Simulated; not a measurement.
A starting guess for Re:

```yaml
crystal:
  lattice:
    - [2.76100, 0.00000, 0.00000]
    - [-1.38050, 2.39110, 0.00000]
    - [0.00000, 0.00000, 17.82400]
  atoms:
    - { symbol: Re, position: [0.00000, 0.00000, 0.62500] }
    - { symbol: Re, position: [0.33333, 0.66667, 0.75000] }
    - { symbol: Re, position: [0.00000, 0.00000, 0.87500] }
    - { symbol: Re, position: [0.33333, 0.66667, 0.00000] }
    - { symbol: Re, position: [0.00000, 0.00000, 0.12500] }
    - { symbol: Re, position: [0.33333, 0.66667, 0.25000] }
    - { symbol: Re, position: [0.00000, 0.00000, 0.37500] }
    - { symbol: Re, position: [0.66667, 0.33333, 0.50000] }
```

**Question.** What pressure and largest force component does DFT-PBEsol with PAW potentials find here?

**Answer.** -4.0 GPa and 0.08 eV/Å.

**Question.** Cell and atoms are relaxed under the start's symmetry. What changes?

**Answer.** The volume shrinks by 1.0 % and the energy changes by -2 meV/atom; space group P-6m2. Structure at the end of this first relaxation, on a coarse k-mesh:
```yaml
crystal:
  lattice:
    - [2.75054, 0.00000, 0.00000]
    - [-1.37527, 2.38204, 0.00000]
    - [0.00000, 0.00000, 17.77151]
  atoms:
    - { symbol: Re, position: [0.00000, 0.00000, 0.62507] }
    - { symbol: Re, position: [0.33333, 0.66667, 0.74976] }
    - { symbol: Re, position: [0.00000, 0.00000, 0.87494] }
    - { symbol: Re, position: [0.33333, 0.66667, 0.00000] }
    - { symbol: Re, position: [0.00000, 0.00000, 0.12506] }
    - { symbol: Re, position: [0.33333, 0.66667, 0.25024] }
    - { symbol: Re, position: [0.00000, 0.00000, 0.37493] }
    - { symbol: Re, position: [0.66667, 0.33333, 0.50000] }
```

The start of the workflow was typed in or built on a structure type; neither database checked (COD, Materials Project) lists it. It is not the phase usual at ambient conditions (space group No. 194). The cell was relaxed with PBEsol under the symmetry of its start; whether a distortion lowers the energy is not shown. The run is not spin-polarised. Scalar-relativistic: spin–orbit coupling is off unless named, which matters more the heavier the elements.

Potentials: the earlier of the program's two PAW sets. The files were generated under PBE; for other functionals the program regenerates the frozen cores, and for LDA and PBEsol the local potential too.
